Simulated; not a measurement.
Input and command of a plane-wave DFT calculation:

```yaml
crystal:
  lattice:
    - [4.3476100351, 0.0, 0.0]
    - [-2.1738050175, 3.7651407362, 0.0]
    - [0.0, 0.0, 4.5884512359]
  atoms:
    - { symbol: Ag, position: [0.0, 0.0, 0.5] }
    - { symbol: Ag, position: [0.3333333333, 0.6666666667, 0.0] }
    - { symbol: Ag, position: [0.6666666667, 0.3333333333, 0.0] }
    - { symbol: As, position: [0.0, 0.0, 0.0] }
basis:
  ecutwfc: 420
kpoints:
  mp_grid: { grid: [6, 6, 4] }
hamiltonian:
  xc: pbe
scf:
  occupations: { method: gaussian, width: 0.1 }
  lower_state_search: "off"
output:
  forces: true
  stress: true
  eigenvalues: true
```

```bash
dft run input.yaml --threads 1 --pin off --max-ram 2560MiB --backend cpu --events-out ev --progress --plain --runs-dir out
```

Processor: Arm Neoverse V1, 1 thread, on a host shared with other jobs.

Problem. Estimate time, memory and problem size.

Solution. About 4.2 s on 1 thread of Arm Neoverse V1 (shared host), peak memory 0.36 GiB. It solves 44 bands at 21 k points (the mesh reduced by the symmetry that the task leaves, which can be less than the crystal's) with about 1461 plane waves, in 6 SCF iterations.
